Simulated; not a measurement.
Infrared lines of transverse zone-centre modes from plane-wave PAW PBEsol:

```csv
ω (cm⁻¹),relative intensity
295,56
298,100
301,2.8
```

Problem. Which of these materials gives this?
A) InP, P6_3mc (In on 2b, P on 2b, In on 2a, P on 2a)
B) LaAlO3, cubic perovskite
C) TiN, rock salt
D) BeO, wurtzite

Solution. A, InP, P6_3mc (In on 2b, P on 2b, In on 2a, P on 2a)

The start of the workflow was typed in or built on a structure type; the Crystallography Open Database copy checked does not list it. It is not the phase usual at ambient conditions (space group No. 216). The cell was relaxed with PBEsol under the symmetry of its start; of distortions, only those at the zone centre were tested.

Potentials: the earlier of the program's two PAW sets. The files were generated under PBE; for other functionals the program regenerates the frozen cores, and for LDA and PBEsol the local potential too.
